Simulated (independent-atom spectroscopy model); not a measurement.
Model calculation of the refractive index n = 1 − δ + i β from Henke atomic scattering factors, independent atoms; the tables cover 30 eV to 30 keV.

The intended calculation: Dy₃SOF₅, density 7.39 g/cm³, photon energy 1253.6 eV.

**Question.** This was typed. What does the program do?

```yaml
formula: Dy5SOF3
density: 7.39   # g/cm3
photon_energy: 1253.6   # eV
```

**Answer.** It runs and returns δ = 3.175e-04, β = 1.044e-04. The atom counts were typed in reverse order, Dy₅SOF₃ for Dy₃SOF₅. The sound input gives δ = 3.975e-04 and β = 1.121e-04.
